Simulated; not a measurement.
## ZnCu: stiffness from a series of strains

```
CELL_PARAMETERS angstrom
2.94500 0.00000 0.00000
0.00000 2.94500 0.00000
0.00000 0.00000 2.94500
ATOMIC_POSITIONS crystal
Zn 0.50000 0.50000 0.50000
Cu 0.00000 0.00000 0.00000
```

Atoms are numbered in the order listed.

The geometry is COD entry 9008814, unchecked; take it as a test cell.

These are results of DFT, PBEsol, all-electron LAPW, scalar-relativistic, not measurements.

Sampling and basis: a Γ-centred 14×14×14 k mesh, Fermi–Dirac smearing of 0.05 eV, basis error target 0.5 meV/atom, no spin polarisation.

The strain is applied along the Cartesian axes of the cell as listed (the other components stay zero). Fractional coordinates are held (clamped ions).

σ is the change of stress from the unstrained cell, whose pressure is -4.75 GPa (positive in compression); in σ tension is positive, so slopes are stress–strain coefficients at that pressure. In a metal the k mesh adds noise.

Only quantities that a quadratic follows smoothly over the whole series are listed; rougher ones are left out.

```tsv
εzz	σzz (GPa)	σxx (GPa)
-0.0200	-3.09	-2.10
0.0000	0.00	0.00
0.0100	1.43	0.92
0.0200	2.51	1.90
```

Fit the series and read off the stiffness at zero strain.

Least-squares fits y = p0 + p1 x + p2 x² to the rows give σzz (GPa): p1 = 141, p2 = -820; σxx (GPa): p1 = 99.6, p2 = -200. So C11 = 141 GPa and C12 = 100 GPa, which gives B = (C11 + 2 C12)/3 = 114 GPa.

One run, at εzz = -0.0100, is withheld. Predict its row.

The fits give -1.44, -1.04; the run gave -1.56, -0.98.

Timing: 5 timed runs behind this (inputs of 2 atoms) took 37 to 95 s of wall time each (median 94 s), on one thread of Arm Neoverse V1 or Arm Neoverse V2. Launch command: `dft run input.yaml --threads 1 --pin off --max-ram 3072MiB --backend cpu --events-out ev --progress --plain --runs-dir out`. The hosts were shared, so the times are rough. The program was a development build.
